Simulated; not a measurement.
ZrO$_{2}$: stationary points along a deformation path

All numbers below come from an electronic-structure code, DFT LDA, scalar-relativistic, plane waves, PAW. The runs took a 420 eV cutoff, a Γ-centred 10×10×10 mesh and Gaussian smearing (0.05 eV). No spin polarisation. Energies are free energies at this smearing, counted from the undisturbed cell; pressure is positive in compression.

Reference structure (relaxed at this level; this form isn't the usual structure):

```
Zr O
1.0
    -1.98536    1.98536    5.28984
     1.98536   -1.98536    5.28984
     1.98536    1.98536   -5.28984
Zr O
2 4
Direct
  0.00000 0.00000 0.00000
  0.75000 0.25000 0.50000
  0.79863 0.79863 0.00000
  0.20137 0.20137 0.00000
  0.95137 0.45137 0.50000
  0.54863 0.04863 0.50000
```

At fixed volume and fractional coordinates, lengths along (0.000, 0.000, 1.000) are scaled against those across it; ρ is that ratio over its starting value. V = 13.901 Å³/atom. Δσ is the stress along the axis less the mean stress across it (compression positive).

```
    ρ  ΔE (meV/atom)  Δσ (GPa) space group
0.800          513.5     95.92     I4_1/amd
0.850          244.0     59.42     I4_1/amd
0.920           56.1     24.85     I4_1/amd
0.960           12.5     10.98     I4_1/amd
1.000            0.0     -0.02     I4_1/amd
1.050           15.9    -10.87     I4_1/amd
1.100           56.9    -19.34     I4_1/amd
1.200          185.8    -31.01     I4_1/amd
1.300          345.7    -37.42     I4_1/amd
```

Q: How does the stress give the slope of the energy, and where is the energy stationary?

A: Along the path d ln(length) is 2/3 d ln ρ on the axis and −1/3 d ln ρ across it, so dE/d ln ρ = −(2/3) V Δσ: the energy falls with ρ where Δσ is positive. Δσ vanishes or changes sign at ρ = 1.000 (I4_1/amd), a minimum at 0.0 meV/atom. Pairs of stationary points between two samples would go unseen, and could change a minimum read from distant neighbours into a maximum.

Q: Integrate that slope from ρ = 1 to 0.850 by the trapezoid rule.

A: With V/N in Å³ and 1 eV/Å³ = 160.2 GPa the slopes at ρ = 1.000, 0.960, 0.920, 0.850 are 1, -635, -1437, -3437 meV/atom per unit of ln ρ. The steps add 12.9 + 44.1 + 192.9 = 249.9 meV/atom, against 244.0 from the energies; the trapezoid rule misses the curvature of the slope within each step.

Forces appear on the atoms along this scan, and letting them relax would lower the energy and soften the response.

Cost: 9 runs of about 4.4 core-minutes in all, on Intel Xeon Processor @ 2.50GHz (Skylake/Cascade Lake) (shared hosts).